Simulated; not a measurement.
**CaS as a free-standing sheet: computed properties**

CaS:
```xyz
4
Lattice="4.6898 0.0000 0.0000 -2.3449 4.0615 0.0000 0.0000 0.0000 32.0000" Properties=species:S:1:pos:R:3 pbc="T T F"
Ca     0.0000     2.7076    14.6891
S      2.3449     1.3538    14.5180
S      0.0000     2.7076    17.4820
Ca     2.3449     1.3538    17.3109
```
Free-standing layer in the xy plane with vacuum along z and no interaction between images.

Method: the unnamed program at the PBE level (PAW). Lattice and atoms are relaxed at this level; other levels are named.

**Structure**

```json
{
  "In-plane lattice": "a = 4.690 Å",
  "distance_between_the_outermost_nuclei": "2.96 Å"
}
```

**Electronic structure**

```json
{
  "band_gap": "3.73 eV (indirect)",
  "valence_band_maximum": "on the K–Γ line, 58 % of the way from K",
  "conduction_band_minimum": "at Γ",
  "Ionisation potential (Kohn–Sham)": "5.52 eV",
  "Electron affinity (Kohn–Sham)": "1.80 eV",
  "Electron effective mass, in the valley at Γ": "0.51 mₑ",
  "Hole effective mass, in the valley on the K–Γ line, 58 % of the way from K": "8.9 along x, 5.1 along y (mₑ), for the one of the equivalent valleys at fractional k = (−0.15, 0.28); x and y are not its principal axes, so these are not its lightest and heaviest masses"
}
```

Space group P-3m1. The layer was typed in or built on a layer type; whether it exists free-standing was not checked. The cell was relaxed with PBE under the symmetry of its start; whether a distortion lowers the energy is not shown.

Potentials: the later of the program's two PAW sets.
